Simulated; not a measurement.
WC (rock salt, Fm-3m) at seven volumes, the unnamed program at the PBEsol level (PAW), scaled uniformly. One row is withheld.

```
V (Å³/atom)  P (GPa)
-----------  -------
9.335          45.09
9.643              ?
9.950          12.71
10.258          0.00
10.566        -10.84
10.873        -20.07
11.181        -27.94
```

**Question.** Fit the shown pressures and predict the withheld one.

**Answer.** Third-order Birch–Murnaghan: P = (3/2)B₀(x^(7/2) − x^(5/2))[1 + (3/4)(B′ − 4)(x − 1)] with x = (V₀/V)^(2/3). Least squares on the six rows gives V₀ = 10.258 Å³/atom, B₀ = 390.3 GPa, B′ = 4.30. At V = 9.643, x = 1.0421 and P = 27.57 GPa. The run itself gave 27.61 GPa.

The first step of the workflow began from a Materials Project structure, measured or hypothetical; the Crystallography Open Database copy checked does not list it. It is not the phase usual at ambient conditions (space group No. 187). Symmetry was held in the PBEsol relaxation; whether a distortion lowers the energy is not shown. The run is not spin-polarised. Its formation energy is positive at this level, so the cell may be metastable or incomplete. Spin–orbit coupling is left out wherever it is not named.

Potentials: the earlier of the program's two PAW sets. The files were generated under PBE; for other functionals the program regenerates the frozen cores, and for LDA and PBEsol the local potential too.
